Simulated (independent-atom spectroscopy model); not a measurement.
**MgVP₂O₇: ion backscattering**

Material: MgVP₂O₇, density 3.312 g/cm³ (from a DFT-relaxed cell). Calculated for a thin film: kinematic factor at the mean atomic weight, Rutherford cross section in the laboratory frame with L'Ecuyer screening, area = atoms × cross section. Energy loss, isotope splitting and nuclear resonances are left out, resolution is ideal, and atoms about as light as the ion give no peak.

Conditions: 1.5 MeV ⁴He ions, scattering angle 165°.

| energy (keV) | assignment | relative intensity | kinematic factor | cross section (b/sr) |
| --- | --- | --- | --- | --- |
| 549 | O | 75.9 | 0.3659 | 0.134 |
| 780 | Mg | 26.2 | 0.5202 | 0.325 |
| 900 | P | 83.5 | 0.5999 | 0.518 |
| 1101 | V | 100.0 | 0.7338 | 1.24 |

Q: How do the shares of the listed intensity compare with the atomic fractions?

A: V: 35.0 % of the intensity, 9.1 % of the atoms; P: 29.2 % of the intensity, 18.2 % of the atoms; O: 26.6 % of the intensity, 63.6 % of the atoms; Mg: 9.2 % of the intensity, 9.1 % of the atoms. The Rutherford cross section grows roughly as Z².
